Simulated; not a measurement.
SnS2:
```xyz
12
Lattice="0.0000 5.1791 5.1791 5.1791 0.0000 5.1791 5.1791 5.1791 0.0000" Properties=species:S:1:pos:R:3 pbc="T T T"
Sn     6.4739     3.8843     3.8843
Sn     3.8843     3.8843     6.4739
Sn     3.8843     6.4739     3.8843
Sn     6.4739     6.4739     6.4739
S      3.9014     6.4568     6.4568
S      6.4910     6.4910     9.0464
S      6.4568     3.9014     6.4568
S      9.0464     9.0464     9.0464
S      3.9014     3.9014     3.9014
S      6.4910     9.0464     6.4910
S      6.4568     6.4568     3.9014
S      9.0464     6.4910     6.4910
```

This is the PBEsol-relaxed structure.

**Question.** All from plane-wave PAW PBEsol, unless another level is named. Predict the Bader charges.

**Answer.** Sn +1.52, S -0.76 e.

**Question.** Give the electronic dielectric constant ε∞ (DFPT).

**Answer.** 7.33.

Space group Fd-3m. The first step of the workflow began from a Materials Project structure, measured or hypothetical; the Crystallography Open Database copy checked does not list it. It is not the phase usual at ambient conditions (space group No. 164). Symmetry was held in the PBEsol relaxation; its stability against distortions is not shown here. Scalar-relativistic: spin–orbit coupling is off unless named, which matters more the heavier the elements.

Potentials: the later of the program's two PAW sets.
